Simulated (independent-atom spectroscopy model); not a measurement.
Model calculation of the angle-resolved photoelectron peak ratio of a uniform film on a substrate, with effective attenuation lengths from TPP-2M inelastic mean free paths (nominal band gaps) corrected for elastic scattering by the single-scattering albedo, Dirac-Hartree-Slater cross sections, magic-angle geometry in the dipole approximation. Angles are from the surface normal. Film Ni (7.98 g/cm³) on Si (2.33 g/cm³), photon energy 5414.7 eV, peaks Ni 2s (film) and Si 1s (substrate).

Attenuation lengths: 4.73 nm for the film peak in the film, 3.93 nm for the substrate peak in the film and 6.42 nm in the substrate.

Question: The model is R = R∞·[1 − exp(−d/(L_f cos θ))]/exp(−d/(L_s cos θ)), with L_f and L_s the lengths of the film and substrate peaks in the film, and R∞ = 0.7941 the ratio of the two bulk signals. How thick is the film?

| emission angle (°) | film/substrate ratio |
| --- | --- |
| 0 | 1.53 |
| 10 | 1.57 |
| 20 | 1.71 |
| 30 | 1.99 |
| 40 | 2.52 |
| 45 | 2.97 |
| 50 | 3.64 |
| 55 | 4.74 |

Answer: d = 4.5 nm. At normal emission 1 − exp(−d/L_f) = 0.614 and exp(−d/L_s) = 0.318, which gives R ≈ 1.53.
